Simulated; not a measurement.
Input:

Input:
```yaml
crystal:
  lattice:
    - [-3.02, 3.02, 2.43]
    - [3.02, -3.02, 2.43]
    - [3.02, 3.02, -2.43]
  atoms:
    - { symbol: Al, position: [0.658, 0.158, 0.816] }
    - { symbol: Al, position: [0.842, 0.658, 0.5] }
    - { symbol: Al, position: [0.158, 0.342, 0.5] }
    - { symbol: Al, position: [0.342, 0.842, 0.184] }
    - { symbol: Cu, position: [0.25, 0.25, 0.0] }
    - { symbol: Cu, position: [0.75, 0.75, 0.0] }
kpoints:
  mp_grid: { grid: [9, 9, 9] }
basis: { xc_grid: 2 }
hamiltonian:
  xc: pbe
  pseudopotentials: { kind: paw }
scf:
  occupations: { method: gaussian, width: 0.1 }
relax:
  f_tol: 0.02
  max_steps: 150
  cell: {}
output: { eigenvalues: true }
```

Output (shortened):

```
Pseudopotential: Al, paw, valence charge 3
Pseudopotential: Cu, paw, valence charge 19
Functional definition: PBE
Crystal: 6 atoms, lattice volume = 88.650 Å³
Basis set: ecut = 420 eV, 1713 PW (Γ), exchange–correlation on 72×72×72 points (8 copies of the dense FFT grid, shifted against one another)
Bands: 31, of which v1, the nominal top of the filled ones, is band 25 counted from 1 (24 counted from 0)
Symmetry: 16 space group operations
Space group: I4/mcm (ITA 140), of the structure as read, at distance tolerance 4.5e-5 Å
k-points: 75 of 729
SCF iter   1: F=—  HF=-15401.337284 eV  |F-HF|=—  |Δ(HF+E_count)|=         —  Δρ=4.77e-3  dr2=1.78e-2  ethr=1.77e-3  ⟨swp⟩=7.8  Hψ=11558  notcnv=0
preconditioner: auto → Kerker (q_TF=auto, 2.480 Å⁻¹)
SCF iter   2: F=—  HF=-15401.336296 eV  |F-HF|=—  |Δ(HF+E_count)|=   9.88e-4  Δρ=1.28e-3  dr2=1.57e-3  ethr=3.56e-5  ⟨swp⟩=2.5  Hψ=4009  notcnv=0
SCF iter   3: F=—  HF=-15401.335923 eV  |F-HF|=—  |Δ(HF+E_count)|=   3.72e-4  Δρ=8.44e-4  dr2=1.25e-3  ethr=3.14e-6  ⟨swp⟩=2.0  Hψ=3155  notcnv=0
SCF iter   4: F=—  HF=-15401.335751 eV  |F-HF|=—  |Δ(HF+E_count)|=   1.72e-4  Δρ=1.57e-4  dr2=6.06e-5  ethr=2.50e-6  ⟨swp⟩=2.3  Hψ=3154  notcnv=0
SCF iter   5: F=—  HF=-15401.335739 eV  |F-HF|=—  |Δ(HF+E_count)|=   1.16e-5  Δρ=1.54e-4  dr2=1.26e-5  ethr=1.21e-7  ⟨swp⟩=2.0  Hψ=3340  notcnv=0
SCF iter   6: F=—  HF=-15401.335737 eV  |F-HF|=—  |Δ(HF+E_count)|=   2.63e-6  Δρ=1.33e-5  dr2=1.54e-7  ethr=2.51e-8  ⟨swp⟩=2.0  Hψ=3004  notcnv=0
SCF iter   7: F=-15401.335737 eV  HF=-15401.335737 eV  |F-HF|=5.87e-8  |Δ(HF+E_count)|=   2.41e-8  Δρ=1.09e-5  dr2=6.33e-8  ethr=2.00e-10  ⟨swp⟩=7.5  Hψ=9818  notcnv=0
SCF 1 converged in 7 iterations: F = -15401.335737 eV  dr2 = 6.33e-8
relax step   1: F+E_penalty+E_count = -15401.33573672 eV  Δ(F+E_penalty+E_count) = +0.000e0 eV  max|allowed force component| = 1.313e-2 eV/Å  Δτ_max = 0.0000 Å  P = +0.878 GPa  Ω = 88.650 Å³  (7 SCF iters, dr2 threshold 1.00e-7 eV, accepted)
Crystal: 6 atoms, lattice volume = 89.327 Å³
Basis set: ecut = 420 eV, 1729 PW (Γ), exchange–correlation on 72×72×72 points (8 copies of the dense FFT grid, shifted against one another)
iter 1 solved again at ethr=1.52e-5 eV; its pass at ethr=3.10e-3 eV (dr2=7.62e-3 eV) is discarded
SCF iter   1: F=—  HF=-15401.340773 eV  |F-HF|=—  |Δ(HF+E_count)|=         —  Δρ=3.07e-3  dr2=7.58e-3  ethr=1.52e-5  ⟨swp⟩=1.5  Hψ=11812  notcnv=0
preconditioner: auto → Kerker (q_TF=auto, 2.477 Å⁻¹)
SCF iter   2: F=—  HF=-15401.339797 eV  |F-HF|=—  |Δ(HF+E_count)|=   9.76e-4  Δρ=5.09e-4  dr2=4.77e-4  ethr=1.52e-5  ⟨swp⟩=2.1  Hψ=3015  notcnv=0
SCF iter   3: F=—  HF=-15401.339600 eV  |F-HF|=—  |Δ(HF+E_count)|=   1.97e-4  Δρ=5.04e-4  dr2=4.04e-4  ethr=9.55e-7  ⟨swp⟩=2.1  Hψ=3542  notcnv=0
SCF iter   4: F=—  HF=-15401.339530 eV  |F-HF|=—  |Δ(HF+E_count)|=   6.99e-5  Δρ=1.22e-4  dr2=1.56e-5  ethr=8.08e-7  ⟨swp⟩=2.3  Hψ=3293  notcnv=0
SCF iter   5: F=—  HF=-15401.339531 eV  |F-HF|=—  |Δ(HF+E_count)|=   9.89e-7  Δρ=2.52e-5  dr2=6.89e-7  ethr=3.13e-8  ⟨swp⟩=2.0  Hψ=3459  notcnv=0
SCF iter   6: F=-15401.339531 eV  HF=-15401.339531 eV  |F-HF|=2.08e-8  |Δ(HF+E_count)|=   2.55e-7  Δρ=4.27e-6  dr2=2.93e-8  ethr=1.20e-9  ⟨swp⟩=5.4  Hψ=9583  notcnv=0
SCF 2 converged in 6 iterations: F = -15401.339531 eV  dr2 = 2.93e-8
relax step   2: F+E_penalty+E_count = -15401.33953135 eV  Δ(F+E_penalty+E_count) = -3.795e-3 eV  max|allowed force component| = 1.749e-2 eV/Å  Δτ_max = 0.0039 Å  P = +0.126 GPa  Ω = 89.327 Å³  energy of the carried Pulay correction = -2.601e-4 eV  (6 SCF …
Crystal: 6 atoms, lattice volume = 89.448 Å³
iter 1 solved again at ethr=5.88e-7 eV; its pass at ethr=3.10e-3 eV (dr2=2.94e-4 eV) is discarded
SCF iter   1: F=—  HF=-15401.340138 eV  |F-HF|=—  |Δ(HF+E_count)|=         —  Δρ=6.64e-4  dr2=2.87e-4  ethr=5.88e-7  ⟨swp⟩=2.0  Hψ=11556  notcnv=0
preconditioner: auto → Kerker (q_TF=auto, 2.476 Å⁻¹)
SCF iter   2: F=—  HF=-15401.340107 eV  |F-HF|=—  |Δ(HF+E_count)|=   3.16e-5  Δρ=1.49e-4  dr2=1.54e-5  ethr=5.74e-7  ⟨swp⟩=2.0  Hψ=3088  notcnv=0
SCF iter   3: F=—  HF=-15401.340085 eV  |F-HF|=—  |Δ(HF+E_count)|=   2.21e-5  Δρ=1.25e-4  dr2=1.33e-5  ethr=3.08e-8  ⟨swp⟩=2.0  Hψ=3763  notcnv=0
SCF iter   4: F=—  HF=-15401.340083 eV  |F-HF|=—  |Δ(HF+E_count)|=   1.59e-6  Δρ=3.36e-5  dr2=6.96e-7  ethr=2.65e-8  ⟨swp⟩=2.2  Hψ=2905  notcnv=0
iter 5 did not close the SCF: its close was put off for the readings that it lacked (scf_convergence_deferred on its scf_iter line)
SCF iter   5: F=-15401.340083 eV  HF=-15401.340083 eV  |F-HF|=1.29e-8  |Δ(HF+E_count)|=   5.62e-8  Δρ=4.61e-6  dr2=2.22e-8  ethr=1.39e-9  ⟨swp⟩=1.7  Hψ=3113  notcnv=0
SCF iter   6: F=-15401.340083 eV  HF=-15401.340083 eV  |F-HF|=3.32e-9  |Δ(HF+E_count)|=   1.02e-8  Δρ=1.30e-6  dr2=1.94e-9  ethr=4.44e-11  ⟨swp⟩=2.1  Hψ=7284  notcnv=0
SCF 3 converged in 6 iterations: F = -15401.340083 eV  dr2 = 1.94e-9
relax step   3: F+E_penalty+E_count = -15401.34008320 eV  Δ(F+E_penalty+E_count) = -5.519e-4 eV  max|allowed force component| = 5.946e-3 eV/Å  Δτ_max = 0.0031 Å  P = -0.011 GPa  Ω = 89.448 Å³  energy of the carried Pulay correction = -3.009e-4 eV  (6 SCF …
Crystal: 6 atoms, lattice volume = 89.448 Å³
iter 1 solved again at ethr=6.00e-7 eV; its pass at ethr=3.10e-3 eV (dr2=3.00e-4 eV) is discarded
SCF iter   1: F=—  HF=-15401.340319 eV  |F-HF|=—  |Δ(HF+E_count)|=         —  Δρ=1.84e-4  dr2=6.47e-7  ethr=6.00e-7  ⟨swp⟩=2.6  Hψ=15640  notcnv=0
preconditioner: auto → Kerker (q_TF=auto, 2.476 Å⁻¹)
SCF iter   2: F=—  HF=-15401.340366 eV  |F-HF|=—  |Δ(HF+E_count)|=   4.64e-5  Δρ=9.34e-5  dr2=1.75e-7  ethr=1.29e-9  ⟨swp⟩=2.0  Hψ=3710  notcnv=0
SCF iter   3: F=—  HF=-15401.340384 eV  |F-HF|=—  |Δ(HF+E_count)|=   1.88e-5  Δρ=7.64e-6  dr2=2.07e-8  ethr=3.49e-10  ⟨swp⟩=2.1  Hψ=3186  notcnv=0
SCF iter   4: F=—  HF=-15401.340384 eV  |F-HF|=—  |Δ(HF+E_count)|=   2.56e-8  Δρ=6.06e-7  dr2=2.03e-10  ethr=4.13e-11  ⟨swp⟩=2.1  Hψ=3470  notcnv=0
iter 5 did not close the SCF: its close was put off for the readings that it lacked (scf_convergence_deferred on its scf_iter line)
SCF iter   5: F=-15401.340384 eV  HF=-15401.340384 eV  |F-HF|=1.82e-11  |Δ(HF+E_count)|=  1.67e-10  Δρ=1.90e-7  dr2=1.53e-11  ethr=1.00e-12  ⟨swp⟩=1.7  Hψ=2834  notcnv=0
SCF iter   6: F=-15401.340384 eV  HF=-15401.340384 eV  |F-HF|=3.64e-12  |Δ(HF+E_count)|=  1.82e-11  Δρ=8.05e-8  dr2=4.55e-12  ethr=1.00e-12  ⟨swp⟩=3.2  Hψ=7687  notcnv=0
SCF 4 converged in 6 iterations: F = -15401.340384 eV  dr2 = 4.55e-12
relax step   4: F+E_penalty+E_count = -15401.34038445 eV  Δ(F+E_penalty+E_count) = -3.012e-4 eV  max|allowed force component| = 5.959e-3 eV/Å  Δτ_max = 0.0000 Å  P = -0.007 GPa  Ω = 89.448 Å³  stress off target by 4.66e-2 GPa  SCF on the basis re-selected at …
basis re-selected at this cell: Δ(F+E_penalty+E_count) = -3.012e-4 eV, ΔP = +0.004 GPa vs the last step
the relaxation is at rest under the 16 symmetry operations that the run kept from its start: a minimum is not shown …
SCF converged after 6 iterations
Free energy (F): -15401.340384 eV
Harris-Foulkes:  -15401.340384 eV  (|F-HF|=3.64e-12)
Internal energy: -15401.330015 eV  (E = F + TS)
E sigma→0 (E₀):  -15401.335199 eV
Entropy (-TS):   -0.010370 eV (-1.728 meV/atom)
Fermi energy:    10.345003 eV
--- Per-component energies (eV) ---
  E_band       = -930.808944
  E_kinetic    = 690.907983
  E_local      = -12466.796896  (includes V_loc(G=0)·N_el)
  E_nonlocal   = 809.025164
  E_hartree    = 5643.244094
  E_xc         = -340.084859
  E_vxc        = -349.778544  (∫ρ·V_xc dr)
  E_paw        = -5185.301593  (= ΣΔE_a)
  E_vpaw       = -900.655708  (= ΣTr[D̂ρ^β])
  E_aug_tail   = 0.000592  (compensation charges beyond the density's cutoff)
  E_ewald      = -4552.324500
  E_smearing   = -0.010370  (= −TS)
  E_closure    = 0.000000  (closes the sum)
  Σ components = -15401.340384   (vs F -15401.340384, Δ=0.00e0)
  [band-id]    e_kinetic+e_local+e_nonlocal+2·e_hartree+e_vxc+e_vpaw+e_augmentation_tail = -930.809219   (vs E_band -930.808944, Δ=-2.75e-4)
--- Forces (eV/Å), atoms counted from 1 ---
  atom   1  Al    -0.00595930    -0.00595930     0.00000000
  atom   2  Al    -0.00595930     0.00595930     0.00000000
  atom   3  Al     0.00595930    -0.00595930     0.00000000
  atom   4  Al     0.00595930     0.00595930     0.00000000
  atom   5  Cu     0.00000000     0.00000000     0.00000000
  atom   6  Cu     0.00000000     0.00000000     0.00000000
  max |Σ_I F_I| component: 3.47e-18 eV/Å
--- Stress (GPa, compression-positive) ---
        0.012805       0.000000       0.000000
        0.000000       0.012805       0.000000
        0.000000       0.000000      -0.046648
  P = ⅓ Tr σ = -0.0070 GPa (-0.070 kbar)
--- Band table (eV; the first three rows and the last of 75) ---
  k-point 0: bands = ["-103.3358", "-103.3262", "-60.7067", "-60.7067", "-60.7050", "-60.6972", "-60.6972", "-60.6020", "-0.4001", "5.0566", "5.2653", "5.2819", "5.2819", "6.2000", "6.3505", "6.6534", "6.9516", "7.2224", "7.2224", "7.3791", "7.3791", …
  k-point 1: bands = ["-103.3358", "-103.3262", "-60.7067", "-60.7067", "-60.7050", "-60.6972", "-60.6972", "-60.6020", "-0.2997", "4.8787", "5.2398", "5.2590", "5.3133", "6.1413", "6.3676", "6.6109", "6.6739", "6.8597", "7.2216", "7.2225", "7.5230", …
  k-point 2: bands = ["-103.3358", "-103.3262", "-60.7067", "-60.7067", "-60.7050", "-60.6972", "-60.6972", "-60.6020", "0.0003", "4.1070", "5.2015", "5.2818", "5.4007", "6.0262", "6.2176", "6.4168", "6.4227", "6.7676", "7.2195", "7.2225", "7.8842", "8.2939", …
  k-point 74: bands = ["-103.3359", "-103.3262", "-60.7067", "-60.7067", "-60.7050", "-60.6972", "-60.6972", "-60.6020", "2.7000", "3.4299", "3.5814", "4.2437", "5.1406", "5.5045", "5.5776", "5.9991", "6.0178", "6.3000", "6.3210", "6.6238", "7.0817", …
--- Relaxed structure (3 steps of the walk, 3 accepted, 1 SCFs on fresh bases) ---
  F+E_penalty+E_count = -15401.34038445 eV   max|allowed force component| = 5.959e-3 eV/Å   (the final SCF, on the basis selected at the relaxed cell)
  cell:  # Å, volume = 89.4478 Å³
    - [-3.039245855275862, 3.039245855275862, 2.4209077253096174]
    - [3.039245855275862, -3.039245855275862, 2.4209077253096174]
    - [3.039245855275862, 3.039245855275862, -2.4209077253096174]
  atoms:
    - { symbol: Al, position: [0.6580988065524259, 0.158098806552426, 0.8161976131048518] }
    - { symbol: Al, position: [0.841901193447574, 0.658098806552426, 0.5] }
    - { symbol: Al, position: [0.158098806552426, 0.341901193447574, 0.5] }
    - { symbol: Al, position: [0.34190119344757397, 0.841901193447574, 0.18380238689514802] }
    - { symbol: Cu, position: [0.24999999999999997, 0.24999999999999997, 0.0] }
    - { symbol: Cu, position: [0.7499999999999999, 0.7499999999999999, 0.0] }
```

Cost: very roughly 18 core-seconds on shared cores.

The cell was relaxed with PBE under the symmetry of its start. No spin polarisation was allowed.

Potentials: the later of the program's two PAW sets.

The program is a plane-wave DFT code.
